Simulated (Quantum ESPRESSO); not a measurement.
Field gradients of Li₃P from a PBE PAW density (pw.x of a modified build of Quantum ESPRESSO, JTH datasets) with the all-electron reconstruction of Petrilli and co-workers, 20 Ha, k-mesh 6×6×3 through Γ:

```
CELL_PARAMETERS angstrom
      4.26146     0.00000     0.00000
     -2.13073     3.69053     0.00000
      0.00000     0.00000     7.39612
ATOMIC_POSITIONS crystal
  Li 0.00000 0.00000 0.25000
  Li 0.00000 0.00000 0.75000
  Li 0.33333 0.66667 0.58346
  Li 0.66667 0.33333 0.41654
  Li 0.66667 0.33333 0.08346
  Li 0.33333 0.66667 0.91654
  P  0.33333 0.66667 0.25000
  P  0.66667 0.33333 0.75000
```
The cell was made here from a computed Materials Project entry: strained by -2 % along the unique axis and by +1 % across it, atoms relaxed (PBE without dispersion, pw.x of Quantum ESPRESSO, symmetry kept). The parent is Li3P in P6₃/mmc; whether this form has been observed was not checked. Stability against distortions was not tested.

Vzz is the sum of three terms, each taken along its main axis: the smooth valence density, the ions (nucleus and frozen core) with the augmentation charges of all other spheres, and the all-electron minus smooth density in the atom's own sphere. The split hangs on the datasets.  Cores are frozen. Against all-electron runs on small test molecules, this scheme's |Vzz| missed by +6 % on Li. P had no test against all-electron runs.

```csv
site,smooth valence density,ions and other spheres,own sphere,Vzz (a.u.)
"Li1 (atoms 1, 2)",0.163,-0.136,[?],[?]
"P (atoms 7, 8)",0.013,-0.011,[?],[?]
```

Q: What belongs in the gaps?

A: 
- Li1 (atoms 1, 2), own sphere: 0.004
- Li1 (atoms 1, 2), Vzz (a.u.): 0.032
- P (atoms 7, 8), own sphere: 0.020
- P (atoms 7, 8), Vzz (a.u.): 0.023
